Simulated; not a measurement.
HfBrN:
Space group Pmmn, origin choice 1 (No. 59); a = 3.5621 Å, b = 4.1016 Å, c = 8.7809 Å, α = β = γ = 90.00°

```
atom  site  symmetry       x       y       z
----  ----  --------  ------  ------  ------
Hf      2b       mm2  0.5000  0.0000  0.0982
Br      2a       mm2  0.0000  0.0000  0.3343
N       2a       mm2  0.0000  0.0000  0.9655
```

Relaxed at zero pressure with r²SCAN+D4 (plane waves, PAW).

**Question.** The volume is lowered by 3 % and shape and atoms relax at that volume. What pressure results, and how do the axes share the change?

**Answer.** 0.9 GPa; a -0.2 %, b -0.2 %, c -2.6 %; the energy rises by 2 meV/atom.

**Question.** The gap sampled on the k-mesh is 2.52 eV before. And after?

**Answer.** 2.52 eV.

**Question.** Give the new structure.

**Answer.** 
Space group Pmmn, origin choice 1 (No. 59); a = 3.554 Å, b = 4.093 Å, c = 8.556 Å, α = β = γ = 90.00°

```json
[
 {"atom": "Hf", "site": "2b", "symmetry": "mm2", "x": "0.5000", "y": "0.0000", "z": "0.1008"},
 {"atom": "Br", "site": "2a", "symmetry": "mm2", "x": "0.0000", "y": "0.0000", "z": "0.3424"},
 {"atom": "N", "site": "2a", "symmetry": "mm2", "x": "0.0000", "y": "0.0000", "z": "0.9643"}
]
```

The phase is kept; no other phase was compared at this pressure.

The workflow started from a Materials Project entry (that database holds measured and hypothetical structures alike); the Crystallography Open Database files this formula in space group No. 59, but the cells were not matched. Whether it is the stable phase at ambient conditions was not checked. Symmetry was held in the r²SCAN+D4 relaxation; whether a distortion lowers the energy is not shown. The run is not spin-polarised. Spin–orbit coupling is left out wherever it is not named.

Potentials: the later of the program's two PAW sets.
